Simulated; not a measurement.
## MoPt, first-principles data

MoPt:
```cif
data_Mo4Pt4
_chemical_formula_sum 'Pt4 Mo4'
_space_group_name_H-M_alt 'Fm-3m'
_space_group_IT_number 225
_space_group_name_Hall '-F 4 2 3'
_cell_length_a 5.18203
_cell_length_b 5.18203
_cell_length_c 5.18203
_cell_angle_alpha 90.000
_cell_angle_beta 90.000
_cell_angle_gamma 90.000
loop_
_atom_site_label
_atom_site_type_symbol
_atom_site_symmetry_multiplicity
_atom_site_Wyckoff_symbol
_atom_site_fract_x
_atom_site_fract_y
_atom_site_fract_z
_atom_site_occupancy
Pt1 Pt 4 a 0.00000 0.00000 0.00000 1
Mo1 Mo 4 b 0.50000 0.50000 0.50000 1
```
(The calculation used a cell of 2 atoms; values per cell refer to that cell.)

Space group Fm-3m (No. 225), rock salt; conventional cell a = 5.182 Å, b = 5.182 Å, c = 5.182 Å, α = 90.00°, β = 90.00°, γ = 90.00°.

Method: PBEsol (plane waves, PAW). The cell and atoms are relaxed at this level. Other levels are named where they apply.

Cell and energy:

Volume per atom: 17.39 Å³
Density: 13.89 g/cm³
Formation energy from the elements (no fitted shifts): 0.77 eV/atom

Electronic structure:

* **Electronic character**: metallic (no gap)
* **Density of states at the Fermi level**: 1.8 states/eV per atom (mean over ±0.08 eV)
* **Gap with spin–orbit coupling**: none (metallic)

Mechanics:

Bulk modulus (Birch–Murnaghan fit): 220 GPa
Pressure derivative B′: 4.6
Elastic constants (relaxed ions, GPa): C11 = 277, C12 = 192, C44 = 6.4
Mechanical stability: stable (all eigenvalues of C positive)
Hill bulk and shear moduli: 220 and 15.3 GPa
Young's modulus: 44.8 GPa
Poisson's ratio: 0.47
Debye temperature from the elastic constants: 138 K

Phonons:

- Highest zone-centre frequency: 14.7 meV
- Zone-centre stability: no imaginary mode at Γ

The start of the workflow was typed in or built on a structure type; neither database checked (COD, Materials Project) lists it. Whether it is the stable phase at ambient conditions was not checked. Symmetry was held in the PBEsol relaxation. No spin polarisation was allowed. Its formation energy is positive at this level, so the cell may be metastable or incomplete. As this level gives no gap, shear constants depend on the k-mesh and smearing (Fermi–Dirac, 0.1 eV here). As this level gives no gap, phonon frequencies hold no LO–TO term and depend on the k-mesh and smearing (Fermi–Dirac, 0.1 eV here). The references are the lowest solids computed at this level, not always the standard phases. Scalar-relativistic: spin–orbit coupling is off unless named, which matters more the heavier the elements.

Potentials: the earlier of the program's two PAW sets. The files were generated under PBE; for other functionals the program regenerates the frozen cores, and for LDA and PBEsol the local potential too.
